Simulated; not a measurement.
Input file for the program:

Input:
```yaml
crystal:
  lattice:
    - [2.558269942, -6.1168766197, 0.0]
    - [2.558269942, 6.1168766197, 0.0]
    - [0.0, 0.0, 4.6675075379]
  atoms:
    - { symbol: Sr, position: [0.1324478714, 0.8675521286, 0.75] }
    - { symbol: Sr, position: [0.8675521286, 0.1324478714, 0.25] }
    - { symbol: Pb, position: [0.4156441928, 0.5843558072, 0.75] }
    - { symbol: Pb, position: [0.5843558072, 0.4156441928, 0.25] }
kpoints:
  mp_grid: { grid: [9, 9, 9] }
  band_path:
    path:
      - [[0.0, 0.0, 0.0], [-0.5, 0.5, 0.0], [-0.2937293784, 0.7062706216, 0.0]]  # Γ-Y-C_0
      - [[0.2937293784, 0.2937293784, 0.0], [0.0, 0.0, 0.0], [0.0, 0.0, 0.5], [0.2937293784, 0.2937293784, 0.5]]  # Σ_0-Γ-Z-A_0
      - [[-0.2937293784, 0.7062706216, 0.5], [-0.5, 0.5, 0.5], [-0.5, 0.5, 0.0]]  # E_0-T-Y
      - [[0.0, 0.0, 0.0], [0.0, 0.5, 0.0], [0.0, 0.5, 0.5], [0.0, 0.0, 0.5], [-0.5, 0.5, 0.5]]  # Γ-S-R-Z-T
    npoints: 10
hamiltonian:
  xc: r2scan
  pseudopotentials: { kind: paw }
scf:
  n_extra_bands: 8
  convergence: { dr2_threshold: 0.0000000001 }
  occupations: { method: gaussian, width: 0.1 }
checkpoint: { write: metal.run }
output:
  forces: true
  stress: true
  eigenvalues: true
  cutoff_correction: 700 eV
  dos:
    e_range: [-15.0, 12.0]
    de: 0.05
    nscf_kmesh: { grid: [13, 13, 13] }
    projected: { site_lists: { cell: [Pb, Sr] } }
```

Output (shortened):

```
Pseudopotential: Sr, paw, valence charge 10
Pseudopotential: Pb, paw, valence charge 14
Functional definition: r2SCAN
Crystal: 4 atoms, lattice volume = 146.080 Å³
Basis set: ecut = 500 eV, 3711 PW (Γ), exchange–correlation on 200×200×144 points (64 copies of the dense FFT grid, shifted against one another)
Bands: 32, of which v1, the nominal top of the filled ones, is band 24 counted from 1 (23 counted from 0)
Symmetry: 8 space group operations
Space group: Cmcm (ITA 63), of the structure as read, at distance tolerance 5.3e-5 Å
k-points: 125 of 729
SCF iter   1: F=—  HF=-30954.758762 eV  |F-HF|=—  |Δ(HF+E_count)|=         —  Δρ=5.88e-3  dr2=4.94e-2  dr2_τ=2.34e-2  ethr=1.77e-3  ⟨swp⟩=10.4  Hψ=25595  notcnv=0  defer=1
preconditioner: auto → Kerker (q_TF=auto, 2.266 Å⁻¹)
SCF iter   2: F=—  HF=-30954.854982 eV  |F-HF|=—  |Δ(HF+E_count)|=   9.62e-2  Δρ=3.50e-3  dr2=2.37e-2  dr2_τ=3.99e-4  ethr=1.03e-4  ⟨swp⟩=2.3  Hψ=8432  notcnv=0  defer=282
SCF iter   3: F=—  HF=-30954.852034 eV  |F-HF|=—  |Δ(HF+E_count)|=   2.95e-3  Δρ=7.20e-4  dr2=2.30e-3  dr2_τ=5.89e-5  ethr=4.94e-5  ⟨swp⟩=2.4  Hψ=5286  notcnv=0  defer=282
SCF iter   4: F=—  HF=-30954.852176 eV  |F-HF|=—  |Δ(HF+E_count)|=   1.42e-4  Δρ=3.19e-4  dr2=2.44e-4  dr2_τ=3.49e-6  ethr=4.80e-6  ⟨swp⟩=3.0  Hψ=6603  notcnv=0  defer=282
SCF iter   5: F=—  HF=-30954.852185 eV  |F-HF|=—  |Δ(HF+E_count)|=   8.80e-6  Δρ=1.08e-4  dr2=2.87e-5  dr2_τ=6.13e-7  ethr=5.08e-7  ⟨swp⟩=2.3  Hψ=5757  notcnv=0  defer=282
SCF iter   6: F=—  HF=-30954.852192 eV  |F-HF|=—  |Δ(HF+E_count)|=   7.49e-6  Δρ=3.98e-5  dr2=4.13e-6  dr2_τ=7.82e-8  ethr=5.98e-8  ⟨swp⟩=2.1  Hψ=4731  notcnv=0  defer=282
SCF iter   7: F=—  HF=-30954.852230 eV  |F-HF|=—  |Δ(HF+E_count)|=   3.78e-5  Δρ=1.67e-5  dr2=7.29e-7  dr2_τ=1.33e-8  ethr=8.60e-9  ⟨swp⟩=2.5  Hψ=5468  notcnv=0  defer=282
SCF iter   8: F=—  HF=-30954.852231 eV  |F-HF|=—  |Δ(HF+E_count)|=   3.15e-7  Δρ=3.26e-6  dr2=3.50e-8  dr2_τ=7.86e-10  ethr=1.52e-9  ⟨swp⟩=2.5  Hψ=6301  notcnv=0  defer=282
SCF iter  11: F=-30954.852231 eV  HF=-30954.852231 eV  |F-HF|=3.64e-12  |Δ(HF+E_count)|=  2.29e-10  Δρ=8.86e-8  dr2=1.88e-11  dr2_τ=6.47e-13  ethr=1.00e-12  ⟨swp⟩=13.1  Hψ=20651  notcnv=0
SCF 1 converged in 11 iterations: F = -30954.852231 eV  dr2 = 1.88e-11
NSCF: frozen V_eff on 114 k-points
NSCF: frozen V_eff on 343 k-points
SCF converged after 11 iterations
Free energy (F): -30954.852231 eV
Harris-Foulkes:  -30954.852231 eV  (|F-HF|=3.64e-12)
Internal energy: -30954.845836 eV  (E = F + TS)
E sigma→0 (E₀):  -30954.849033 eV
Entropy (-TS):   -0.006394 eV (-1.599 meV/atom)
Estimated correction to a cutoff of 700 eV: -0.002838 eV
Fermi energy:    8.552463 eV
--- Per-component energies (eV) ---
  E_band       = -364.250970
  E_kinetic    = 1072.165604
  E_local      = -3925.303306  (includes V_loc(G=0)·N_el)
  E_nonlocal   = 1102.423775
  E_hartree    = 1386.353638
  E_xc         = -740.601723
  E_vxc        = -642.475240  (∫ρ·V_xc dr)
  E_paw        = -26306.891515  (= ΣΔE_a)
  E_vpaw       = -784.168811  (= ΣTr[D̂ρ^β])
  E_aug_tail   = 0.000037  (compensation charges beyond the density's cutoff)
  E_vtau       = 40.399757  (kinetic-family band-sum trace: ∫τ·v_τ [+ j·A + Jᵃ·Aᵃ] dr)
  E_ewald      = -3544.631279
  E_core_change = 1.638932  (= ΣΔE_core)
  E_smearing   = -0.006394  (= −TS)
  E_closure    =  0.000000  (closes the sum)
  Σ components = -30954.852231   (vs F -30954.852231, Δ=0.00e0)
  [band-id]    e_kinetic+e_local+e_nonlocal+2·e_hartree+e_vxc+e_vpaw+e_augmentation_tail+e_vtau = -364.250907   (vs E_band -364.250970, Δ=6.32e-5)
--- Forces (eV/Å), atoms counted from 1 ---
  atom   1  Sr     0.00000000    -0.00009974     0.00000000
  atom   2  Sr     0.00000000     0.00009974     0.00000000
  atom   3  Pb     0.00000000     0.00016784     0.00000000
  atom   4  Pb     0.00000000    -0.00016784     0.00000000
  max |Σ_I F_I| component: 5.55e-17 eV/Å
--- Stress (GPa, compression-positive) ---
       -0.000966       0.000000       0.000000
        0.000000       0.000421       0.000000
        0.000000       0.000000      -0.000189
  P = ⅓ Tr σ = -0.0002 GPa (-0.002 kbar)
--- Band table (eV; the first three rows and the last of 125) ---
  k-point 0: bands = ["-29.0294", "-29.0128", "-10.5560", "-10.4408", "-10.4229", "-10.4108", "-10.3746", "-10.3298", "-9.0994", "-8.9723", "-8.8354", "-8.8254", "-8.7709", "-8.6856", "-8.6802", "-8.6471", "-8.6063", "-8.5622", "-1.9674", "1.0555", "6.2976", …
  k-point 1: bands = ["-29.0287", "-29.0131", "-10.5510", "-10.4432", "-10.4261", "-10.4186", "-10.3769", "-10.3391", "-9.0922", "-8.9600", "-8.8306", "-8.8281", "-8.7749", "-8.6866", "-8.6779", "-8.6490", "-8.6052", "-8.5669", "-1.8761", "1.0120", "6.3749", …
  k-point 2: bands = ["-29.0268", "-29.0140", "-10.5372", "-10.4488", "-10.4373", "-10.4344", "-10.3848", "-10.3627", "-9.0699", "-8.9265", "-8.8486", "-8.8102", "-8.7811", "-8.7053", "-8.6627", "-8.6532", "-8.6027", "-8.5779", "-1.6084", "0.8425", "6.0881", …
  k-point 124: bands = ["-29.0201", "-29.0188", "-10.5377", "-10.5282", "-10.4552", "-10.4463", "-10.3724", "-10.3693", "-8.9839", "-8.9314", "-8.8151", "-8.7912", "-8.7903", "-8.7709", "-8.6503", "-8.6452", "-8.5996", "-8.5959", "-0.4941", "0.0489", …
```

Cost: roughly 4 core-minutes on shared cores.

The first step of the workflow began from a Materials Project structure, measured or hypothetical; the Crystallography Open Database files this formula in space group No. 63, but the cells were not matched. Its standing as an ambient phase is unchecked. The cell was relaxed with r²SCAN under the symmetry of its start; whether a distortion lowers the energy is not shown. Scalar-relativistic: spin–orbit coupling is off unless named, which matters more the heavier the elements.

Potentials: the later of the program's two PAW sets.

The program is a plane-wave DFT code.
